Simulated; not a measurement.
**SrB6: relaxation**

The input file (plane waves):

```yaml
crystal:
  lattice:
    - [4.02187821, 0.13960984, -0.02097045]
    - [0.13960984, 4.167661, -0.06279964]
    - [-0.02097045, -0.06279964, 4.21107906]
  atoms:
    - { symbol: Sr, position: [0.020056, 0.97412, 0.966032] }
    - { symbol: B, position: [0.490347, 0.483842, 0.265839] }
    - { symbol: B, position: [0.533022, 0.440801, 0.812909] }
    - { symbol: B, position: [0.180409, 0.459257, 0.502747] }
    - { symbol: B, position: [0.79725, 0.512364, 0.469886] }
    - { symbol: B, position: [0.502099, 0.205375, 0.452276] }
    - { symbol: B, position: [0.494172, 0.754212, 0.542534] }
kpoints:
  mp_grid: { grid: [5, 4, 4], shift: [0.5, 0.0, 0.0] }
magnetization:
  spin_polarized: false
scf:
  occupations: { method: fermi_dirac }
  lower_state_search: "off"
hamiltonian:
  pseudopotentials: { kind: paw }
  xc: r2scan
basis:
  ecutwfc: 500
  fft_grid_basis: typed
relax:
  max_steps: 60
output:
  forces: true
  stress: true
  eigenvalues: true
  populations: true
  elf: true
  write_potential: true
  volumetric_format: npy
  dos:
    e_range: [-12, 8]
    de: 0.05
    projected: { site_lists: { B: [B], Sr: [Sr] } }
  bader: false
checkpoint:
  read: saved_state
```

Run with:

```bash
dft run input.yaml --threads 2 --pin off --max-ram 3584MiB --backend cpu --events-out ev --progress --plain --runs-dir out
```

Origin of the cell: a known structure type with other elements, at an estimated volume, so it need not be a known compound.

The smearing width isn't typed, so it takes its default of 0.1 eV.

The saved state is a converged single point of the same cell.

Steps:

| step | ΔF (meV/atom) | max force component (eV/Å) | SCF iterations | step was |
| --- | --- | --- | --- | --- |
| 1 | 0.0 | 11.542 | 4 | accepted |
| 2 | -409.7 | 6.415 | 5 | accepted |
| 3 | -549.7 | 0.600 | 5 | accepted |
| 4 | -550.9 | 0.056 | 4 | accepted |
| 5 | -551.0 | 0.001 | 4 | accepted |
| 6 | -551.0 | 0.001 | 2 | accepted |

Step 1, with forces in eV/Å:

```xyz
7
Lattice="4.022 0.140 -0.021 0.140 4.168 -0.063 -0.021 -0.063 4.211" Properties=species:S:1:pos:R:3:forces:R:3 pbc="T T T" step=1
Sr    0.196    4.002    4.006   -0.176    0.082    0.768
B     2.034    2.068    1.079   -1.257    3.172  -11.542
B     2.188    1.860    3.384   -1.842    1.949    0.067
B     0.779    1.908    2.084    2.418    2.211    0.880
B     3.268    2.217    1.930    1.765   -3.211    3.490
B     2.039    0.898    1.881    0.980   -8.642    7.191
B     2.081    3.178    2.227   -1.889    4.440   -0.854
```

Step 2, with forces in eV/Å:

```xyz
7
Lattice="4.022 0.140 -0.021 0.140 4.168 -0.063 -0.021 -0.063 4.211" Properties=species:S:1:pos:R:3:forces:R:3 pbc="T T T" step=2
Sr    0.148    4.028    4.196   -0.013   -0.158   -0.367
B     2.077    1.970    0.960   -0.808    1.683   -6.415
B     2.103    2.009    3.358   -0.434   -0.349   -0.558
B     0.838    1.947    2.052    1.180    1.545    0.902
B     3.282    2.136    1.963    0.446   -1.852    2.736
B     2.061    0.818    2.009    0.333   -3.027    2.957
B     2.076    3.222    2.054   -0.703    2.158    0.745
```

Step 3, with forces in eV/Å:

```xyz
7
Lattice="4.022 0.140 -0.021 0.140 4.168 -0.063 -0.021 -0.063 4.211" Properties=species:S:1:pos:R:3:forces:R:3 pbc="T T T" step=3
Sr    0.115    3.999    4.160    0.053   -0.002   -0.009
B     2.080    2.028    0.820   -0.030    0.011    0.218
B     2.077    2.014    3.324    0.022    0.019   -0.201
B     0.887    2.008    2.076   -0.600    0.147   -0.045
B     3.271    2.038    2.073    0.551   -0.159   -0.010
B     2.062    0.780    2.075    0.146    0.109    0.042
B     2.093    3.264    2.064   -0.143   -0.125    0.006
```

Step 4, with forces in eV/Å:

```xyz
7
Lattice="4.022 0.140 -0.021 0.140 4.168 -0.063 -0.021 -0.063 4.211" Properties=species:S:1:pos:R:3:forces:R:3 pbc="T T T" step=4
Sr    0.130    4.006    4.158   -0.025    0.000   -0.006
B     2.077    2.027    0.826    0.000    0.007   -0.027
B     2.075    2.014    3.319    0.015   -0.003    0.027
B     0.874    2.011    2.074    0.001    0.038   -0.007
B     3.278    2.033    2.072   -0.015   -0.056    0.004
B     2.064    0.782    2.078    0.045   -0.013    0.008
B     2.088    3.259    2.066   -0.021    0.027    0.001
```

Step 6, with forces in eV/Å:

```xyz
7
Lattice="4.022 0.140 -0.021 0.140 4.168 -0.063 -0.021 -0.063 4.211" Properties=species:S:1:pos:R:3:forces:R:3 pbc="T T T" step=6
Sr    0.125    4.004    4.157    0.000    0.000   -0.001
B     2.078    2.028    0.826   -0.001    0.000    0.000
B     2.076    2.015    3.319    0.000    0.001    0.000
B     0.875    2.012    2.073    0.001    0.000    0.000
B     3.278    2.030    2.072    0.000   -0.001   -0.001
B     2.066    0.782    2.079    0.001   -0.001    0.000
B     2.088    3.260    2.066    0.000    0.001    0.001
```

```
Free energy lowered by  : 551.0 meV/atom
Final pressure          : 7.30 GPa
Relaxation steps listed : 6
```

Caveats: the SCF threshold is looser than advised for a stress; the given cell is far from equilibrium, with atoms too close or a volume far off; the k mesh is coarse if the cell is a metal.

It ran for 46 s on 2 threads of Intel(R) Xeon(R) Platinum 8375C CPU @ 2.90GHz (Ice Lake) (shared host), peak memory 0.51 GiB, from a saved density.
